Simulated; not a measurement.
Input file for the program:

Input:
```yaml
crystal:
  lattice:
    - [10.1292, 0.0, 0.0]
    - [0.0, 3.52152, 0.0]
    - [0.0, 0.0, 4.16004]
  atoms:
    - { symbol: Mg, position: [0.1221, 0.25, 0.1277] }
    - { symbol: Mg, position: [0.3779, 0.75, 0.6277] }
    - { symbol: Mg, position: [0.8779, 0.75, 0.8723] }
    - { symbol: Mg, position: [0.6221, 0.25, 0.3723] }
    - { symbol: S, position: [0.8495, 0.25, 0.5023] }
    - { symbol: S, position: [0.6505, 0.75, 0.0023] }
    - { symbol: S, position: [0.1505, 0.75, 0.4977] }
    - { symbol: S, position: [0.3495, 0.25, 0.9977] }
kpoints:
  mp_grid: { grid: [3, 7, 6] }
hamiltonian:
  xc: r2scan
  pseudopotentials: { paw: { folder: ./paw }, kind: paw }
scf:
  occupations: { method: gaussian, width: 0.05 }
relax:
  f_tol: 0.02
  max_steps: 150
  cell: {}
output: { eigenvalues: true }
```

Output (shortened):

```
Pseudopotential: Mg, paw, valence charge 10
Pseudopotential: S, paw, valence charge 6
Functional definition: r2SCAN
Crystal: 8 atoms, lattice volume = 148.389 Å³
Basis set: ecut = 500 eV, 3767 PW (Γ), exchange–correlation on 300×108×128 points (64 copies of the dense FFT grid, shifted against one another)
Bands: 40, of which v1, the nominal top of the filled ones, is band 32 counted from 1 (31 counted from 0)
Symmetry: 8 space group operations
Space group: Pnma (ITA 62), of the structure as read, at distance tolerance 5.3e-5 Å
k-points: 32 of 126
SCF 1 converged in 8 iterations: F = -11336.984954 eV  dr2 = 2.65e-8
relax step   1: F+E_penalty+E_count = -11336.98495391 eV  Δ(F+E_penalty+E_count) = +0.000e0 eV  max|allowed force component| = 1.462e0 eV/Å  Δτ_max = 0.0000 Å  P = +7.258 GPa  Ω = 148.389 Å³  (8 SCF iters, dr2 threshold 1.00e-7 eV, accepted)
Crystal: 8 atoms, lattice volume = 153.127 Å³
Basis set: ecut = 500 eV, 3871 PW (Γ), exchange–correlation on 300×108×128 points (64 copies of the dense FFT grid, shifted against one another)
SCF 2 converged in 6 iterations: F = -11338.733014 eV  dr2 = 2.53e-7
relax step   2: F+E_penalty+E_count = -11338.73301446 eV  Δ(F+E_penalty+E_count) = -1.748e0 eV  max|allowed force component| = 9.225e-1 eV/Å  Δτ_max = 0.1225 Å  P = +2.663 GPa  Ω = 153.127 Å³  energy of the carried Pulay correction = -7.671e-4 eV  (6 SCF …
Crystal: 8 atoms, lattice volume = 151.949 Å³
SCF 3 converged in 6 iterations: F = -11339.865029 eV  dr2 = 1.70e-7
relax step   3: F+E_penalty+E_count = -11339.86502933 eV  Δ(F+E_penalty+E_count) = -1.132e0 eV  max|allowed force component| = 1.016e0 eV/Å  Δτ_max = 0.1270 Å  P = +0.510 GPa  Ω = 151.949 Å³  energy of the carried Pulay correction = -5.791e-4 eV  (6 SCF …
Crystal: 8 atoms, lattice volume = 147.560 Å³
Basis set: ecut = 500 eV, 3747 PW (Γ), exchange–correlation on 300×108×128 points (64 copies of the dense FFT grid, shifted against one another)
SCF 4 converged in 6 iterations: F = -11340.748178 eV  dr2 = 2.19e-7
relax step   4: F+E_penalty+E_count = -11340.74817847 eV  Δ(F+E_penalty+E_count) = -8.831e-1 eV  max|allowed force component| = 9.841e-1 eV/Å  Δτ_max = 0.1662 Å  P = +0.027 GPa  Ω = 147.560 Å³  energy of the carried Pulay correction = +1.373e-4 eV  (6 SCF …
Crystal: 8 atoms, lattice volume = 145.122 Å³
Basis set: ecut = 500 eV, 3697 PW (Γ), exchange–correlation on 300×108×128 points (64 copies of the dense FFT grid, shifted against one another)
SCF 5 converged in 6 iterations: F = -11341.306256 eV  dr2 = 2.42e-7
relax step   5: F+E_penalty+E_count = -11341.30625629 eV  Δ(F+E_penalty+E_count) = -5.581e-1 eV  max|allowed force component| = 6.314e-1 eV/Å  Δτ_max = 0.1948 Å  P = -0.077 GPa  Ω = 145.122 Å³  energy of the carried Pulay correction = +5.463e-4 eV  (6 SCF …
Crystal: 8 atoms, lattice volume = 144.041 Å³
Basis set: ecut = 500 eV, 3665 PW (Γ), exchange–correlation on 300×108×128 points (64 copies of the dense FFT grid, shifted against one another)
SCF 6 converged in 6 iterations: F = -11341.733434 eV  dr2 = 2.80e-7
relax step   6: F+E_penalty+E_count = -11341.73343359 eV  Δ(F+E_penalty+E_count) = -4.272e-1 eV  max|allowed force component| = 4.111e-1 eV/Å  Δτ_max = 0.2000 Å  P = -0.250 GPa  Ω = 144.041 Å³  energy of the carried Pulay correction = +7.303e-4 eV  (6 SCF …
Crystal: 8 atoms, lattice volume = 142.043 Å³
Basis set: ecut = 500 eV, 3631 PW (Γ), exchange–correlation on 300×108×128 points (64 copies of the dense FFT grid, shifted against one another)
SCF 7 converged in 6 iterations: F = -11342.162009 eV  dr2 = 2.71e-7
relax step   7: F+E_penalty+E_count = -11342.16200904 eV  Δ(F+E_penalty+E_count) = -4.286e-1 eV  max|allowed force component| = 2.214e-1 eV/Å  Δτ_max = 0.2000 Å  P = -0.358 GPa  Ω = 142.043 Å³  energy of the carried Pulay correction = +1.075e-3 eV  (6 SCF …
Crystal: 8 atoms, lattice volume = 141.060 Å³
Basis set: ecut = 500 eV, 3591 PW (Γ), exchange–correlation on 300×108×128 points (64 copies of the dense FFT grid, shifted against one another)
SCF 8 converged in 6 iterations: F = -11342.277496 eV  dr2 = 7.17e-8
relax step   8: F+E_penalty+E_count = -11342.27749593 eV  Δ(F+E_penalty+E_count) = -1.155e-1 eV  max|allowed force component| = 1.894e-2 eV/Å  Δτ_max = 0.1088 Å  P = -0.015 GPa  Ω = 141.060 Å³  energy of the carried Pulay correction = +1.246e-3 eV  (6 SCF …
Crystal: 8 atoms, lattice volume = 141.035 Å³
Basis set: ecut = 500 eV, 3589 PW (Γ), exchange–correlation on 300×108×128 points (64 copies of the dense FFT grid, shifted against one another)
the search or the solves at the SCF's close seem to have found levels that the self-consistency loop had missed (the run counts 1) …
SCF 9 converged in 5 iterations: F = -11342.278886 eV  dr2 = 2.06e-8
relax step   9: F+E_penalty+E_count = -11342.27888646 eV  Δ(F+E_penalty+E_count) = -1.391e-3 eV  max|allowed force component| = 1.887e-3 eV/Å  Δτ_max = 0.0158 Å  P = -0.002 GPa  Ω = 141.035 Å³  energy of the carried Pulay correction = +1.251e-3 eV  (5 SCF …
Crystal: 8 atoms, lattice volume = 141.035 Å³
Basis set: ecut = 500 eV, 3589 PW (Γ), exchange–correlation on 320×108×108 points (64 copies of the dense FFT grid, shifted against one another)
SCF 10 converged in 5 iterations: F = -11342.277929 eV  dr2 = 4.16e-11
relax step  10: F+E_penalty+E_count = -11342.27792936 eV  Δ(F+E_penalty+E_count) = +9.571e-4 eV  max|allowed force component| = 1.814e-3 eV/Å  Δτ_max = 0.0000 Å  P = -0.003 GPa  Ω = 141.035 Å³  stress off target by 1.30e-2 GPa  SCF on the basis re-selected at …
SCF converged after 5 iterations
Stability not checked: this state was not tested for a lower state beside it, because too few of the mixer's solves of this state at the end of the SCF gave a …
Free energy (F): -11342.277929 eV
Harris-Foulkes:  -11342.277929 eV  (|F-HF|=4.18e-11)
Internal energy: -11342.277929 eV  (E = F + TS)
E sigma→0 (E₀):  -11342.277929 eV
Fermi energy:    7.854769 eV
--- Per-component energies (eV) ---
  E_band       = -1399.546008
  E_kinetic    = 712.302055
  E_local      = -7065.015017  (includes V_loc(G=0)·N_el)
  E_nonlocal   = 916.947372
  E_hartree    = 2400.520098
  E_xc         = -443.218283
  E_vxc        = -509.486356  (∫ρ·V_xc dr)
  E_paw        = -3689.878913  (= ΣΔE_a)
  E_vpaw       = -281.199554  (= ΣTr[D̂ρ^β])
  E_aug_tail   = -0.000081  (compensation charges beyond the density's cutoff)
  E_vtau       = 25.865595  (kinetic-family band-sum trace: ∫τ·v_τ [+ j·A + Jᵃ·Aᵃ] dr)
  E_ewald      = -4173.391261
  E_core_change = -0.543899  (= ΣΔE_core)
  E_smearing   =  0.000000  (= −TS)
  E_closure    = 0.000000  (closes the sum)
  Σ components = -11342.277929   (vs F -11342.277929, Δ=0.00e0)
--- Forces (eV/Å), atoms counted from 1 ---
  atom   1  Mg    -0.00025989     0.00000000     0.00181376
  atom   2  Mg     0.00025989     0.00000000     0.00181376
  atom   3  Mg     0.00025989     0.00000000    -0.00181376
  atom   4  Mg    -0.00025989     0.00000000    -0.00181376
  atom   5  S     -0.00035737     0.00000000    -0.00144708
  atom   6  S      0.00035737     0.00000000    -0.00144708
  atom   7  S      0.00035737     0.00000000     0.00144708
  atom   8  S     -0.00035737     0.00000000     0.00144708
  max |Σ_I F_I| component: 2.17e-19 eV/Å
--- Stress (GPa, compression-positive) ---
       -0.012953       0.000000       0.000000
        0.000000       0.003450       0.000000
        0.000000       0.000000       0.001933
  P = ⅓ Tr σ = -0.0025 GPa (-0.025 kbar)
--- Band table (eV; the first three rows and the last of 32) ---
  k-point 0: bands = ["-71.4228", "-71.4226", "-71.4226", "-71.4224", "-36.5256", "-36.5228", "-36.5228", "-36.5223", "-36.5222", "-36.5211", "-36.5211", "-36.5210", "-36.5210", "-36.5198", "-36.5198", "-36.5198", "-7.0552", "-6.2983", "-6.2981", "-5.3397", …
  k-point 1: bands = ["-71.4227", "-71.4226", "-71.4226", "-71.4224", "-36.5251", "-36.5237", "-36.5237", "-36.5229", "-36.5220", "-36.5210", "-36.5210", "-36.5208", "-36.5208", "-36.5208", "-36.5201", "-36.5199", "-6.8710", "-6.1688", "-6.1687", "-5.3264", …
  k-point 2: bands = ["-71.4226", "-71.4225", "-71.4225", "-71.4224", "-36.5255", "-36.5255", "-36.5242", "-36.5239", "-36.5229", "-36.5214", "-36.5211", "-36.5208", "-36.5208", "-36.5207", "-36.5207", "-36.5202", "-6.3805", "-5.8802", "-5.8801", "-5.4092", …
  k-point 31: bands = ["-71.4224", "-71.4224", "-71.4224", "-71.4224", "-36.5253", "-36.5253", "-36.5247", "-36.5247", "-36.5232", "-36.5232", "-36.5226", "-36.5226", "-36.5221", "-36.5221", "-36.5221", "-36.5221", "-5.3533", "-5.3533", "-5.3293", "-5.3293", …
--- Relaxed structure (9 steps of the walk, 9 accepted, 1 SCFs on fresh bases) ---
  F+E_penalty+E_count = -11342.27792936 eV   max|allowed force component| = 1.814e-3 eV/Å   (the final SCF, on the basis selected at the relaxed cell)
  cell:  # Å, volume = 141.0348 Å³
    - [10.410241507445477, 0.0, 0.0]
    - [0.0, 3.680452378822577, 0.0]
    - [0.0, 0.0, 3.6809869183457464]
  atoms:
    - { symbol: Mg, position: [0.12500847523490974, 0.25, 0.2496217050003885] }
    - { symbol: Mg, position: [0.37499152476509034, 0.75, 0.7496217050003886] }
    - { symbol: Mg, position: [0.8749915247650906, 0.75, 0.7503782949996115] }
    - { symbol: Mg, position: [0.6250084752349097, 0.25, 0.2503782949996115] }
    - { symbol: S, position: [0.8750054591437255, 0.25, 0.2502872012399146] }
    - { symbol: S, position: [0.6249945408562751, 0.75, -0.24971279876008537] }
    - { symbol: S, position: [0.12499454085627504, 0.75, 0.7497127987600853] }
    - { symbol: S, position: [0.375005459143725, 0.25, 1.2497127987600853] }
```

Cost: around 6 core-minutes (rough) on shared cores.

Space group Fm-3m (rock salt). The cell was relaxed with r²SCAN under the symmetry of its start.

Potentials: the earlier of the program's two PAW sets. The files were generated under PBE; for other functionals the program regenerates the frozen cores, and for LDA and PBEsol the local potential too.

The program is a plane-wave DFT code.
